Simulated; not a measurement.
An input:

Input:
```yaml
crystal:
  lattice:
    - [7.7336003954, 2.0691033395, 0.0]
    - [-7.7336003954, 2.0691033395, 0.0]
    - [-5.6915403411, 0.0, 7.4792707182]
  atoms:
    - { symbol: Y, position: [0.3085182886, 0.6914817114, 0.2987541749] }
    - { symbol: Y, position: [0.6914817114, 0.3085182886, 0.7012458251] }
    - { symbol: Y, position: [0.0, 0.0, 0.0] }
    - { symbol: Ga, position: [0.8614828051, 0.1385171949, 0.5827945385] }
    - { symbol: Ga, position: [0.1385171949, 0.8614828051, 0.4172054615] }
    - { symbol: Ga, position: [0.1368559192, 0.8631440808, 0.8654196403] }
    - { symbol: Ga, position: [0.8631440808, 0.1368559192, 0.1345803597] }
    - { symbol: Ga, position: [0.0, 0.0, 0.5] }
    - { symbol: Ga, position: [0.3413773802, 0.6586226198, 0.7230427979] }
    - { symbol: Ga, position: [0.6586226198, 0.3413773802, 0.2769572021] }
    - { symbol: Cu, position: [0.4957989331, 0.5042010669, 0.7014164274] }
    - { symbol: Cu, position: [0.5042010669, 0.4957989331, 0.2985835726] }
    - { symbol: Cu, position: [0.6601281312, 0.3398718688, 0.0192314118] }
    - { symbol: Cu, position: [0.3398718688, 0.6601281312, 0.9807685882] }
kpoints:
  mp_grid: { grid: [11, 11, 6] }
hamiltonian:
  xc: r2scan
  pseudopotentials: { kind: paw }
scf:
  occupations: { method: gaussian, width: 0.1 }
relax:
  f_tol: 0.01
  max_steps: 60
  cell: { stress_tol: 0.015 }
output: { eigenvalues: true }
```

Task: How many symmetry operations and irreducible k-points will the run report?

Result: 4 operations, 204 of 726 k-points.

Task: With a cutoff of 500 eV, how many plane waves at Γ?

Result: 6089.

It took roughly 90 core-minutes on shared server cores.

Space group C2/m. The workflow started from a Materials Project entry (that database holds measured and hypothetical structures alike); the Crystallography Open Database copy checked does not list it. Its standing as an ambient phase is unchecked. The r²SCAN relaxation kept the symmetry of its start; whether a distortion lowers the energy is not shown. The run is not spin-polarised.

Potentials: the later of the program's two PAW sets.

The program is a plane-wave DFT code.
